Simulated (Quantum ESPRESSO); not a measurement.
Kohn-Sham bands of TaS2 monolayer

```xyz
3
Lattice="3.3376 0.0000 0.0000 -1.6688 2.8905 0.0000 0.0000 0.0000 17.1014" Properties=species:S:1:pos:R:3 pbc="T T F"
Ta    -1.6688     0.9635    -0.0008
S      0.0000     0.0000    -1.5507
S      0.0000     0.0000     1.5507
```

Materials Project entry mp-10014; symmetrised, unrelaxed at this level. Level: PBEsol, no spin polarisation, no spin-orbit coupling; pw.x of Quantum ESPRESSO at 47 Ry with PseudoDojo potentials, 12×12×1 k-points, Wannier90. Density: 12×12×1 mesh, cold smearing 0.01 Ry. The layer is cut from the bulk entry, unrelaxed, and repeats every 17.1 Å along c. Spin-orbit coupling is left out although heavy elements are present.

List the Kohn-Sham levels between −8 and 3.0 eV relative to the Fermi level at the high-symmetry points, as a band run of pw.x on that density gives them (levels within 2 meV counted together).


```csv
point,k (reciprocal lattice),levels (eV)
Γ,0.000 0.000 0.000,"-5.55, -2.47 (×2), -1.45, -1.31 (×2), 1.09"
M,0.500 0.000 0.000,"-5.74, -4.35, -3.78, -2.91, -1.46, -1.26, -0.25"
K,0.333 0.333 0.000,"-4.96, -4.69, -3.90, -3.45, -2.69, -1.68, 0.69, 2.31"
```
